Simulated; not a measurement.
InAg2:
```yaml
crystal:
  lattice:
    - [0.00000, 3.87597, 3.87597]
    - [3.87597, 0.00000, 3.87597]
    - [3.87597, 3.87597, 0.00000]
  atoms:
    - { symbol: Ag, position: [0.62500, 0.62500, 0.62500] }
    - { symbol: Ag, position: [0.12500, 0.62500, 0.62500] }
    - { symbol: Ag, position: [0.62500, 0.12500, 0.62500] }
    - { symbol: Ag, position: [0.62500, 0.62500, 0.12500] }
    - { symbol: In, position: [0.25000, 0.25000, 0.25000] }
    - { symbol: In, position: [0.00000, 0.00000, 0.00000] }
```

Relaxed with PBEsol. Special points in fractions of this cell's reciprocal vectors: Γ (0.000, 0.000, 0.000); X (0.500, 0.000, 0.500); U (0.625, 0.250, 0.625); K (0.375, 0.375, 0.750); L (0.500, 0.500, 0.500); W (0.500, 0.250, 0.750).

Q: List the band energies nearest the Fermi level at these points for the unnamed program at the PBEsol with spin–orbit coupling level (PAW).

A: In eV from the Fermi level; about four levels below and three above (degenerate sets whole), none deeper than 8.9 eV; points with the same levels are listed once.

| k | below | above |
|---|---|---|
| Γ | -0.31 -0.31 -0.31 -0.31 | 0.68 0.68 1.22 1.22 |
| X | -1.32 -1.32 -1.32 -1.32 | 4.70 4.70 4.70 4.70 |
| U | -1.87 -1.87 -1.16 -1.16 | 1.05 1.05 2.89 2.89 |
| L | -0.65 -0.65 -0.58 -0.58 | 1.45 1.45 1.63 1.63 |
| W | -3.20 -3.20 -3.20 -3.20 -3.09 -3.09 | 1.14 1.14 1.15 1.15 |

Space group Fd-3m (cubic Laves (MgCu2 type)). A made-up cell: these elements were put on the sites of a structure type; neither database checked (COD, Materials Project) lists it. Its standing as an ambient phase is unchecked. The cell was relaxed with PBEsol under the symmetry of its start. At this level the phase is dynamically unstable (imaginary phonons). No spin polarisation was allowed.

Potentials: the earlier of the program's two PAW sets. The files were generated under PBE; for other functionals the program regenerates the frozen cores, and for LDA and PBEsol the local potential too.
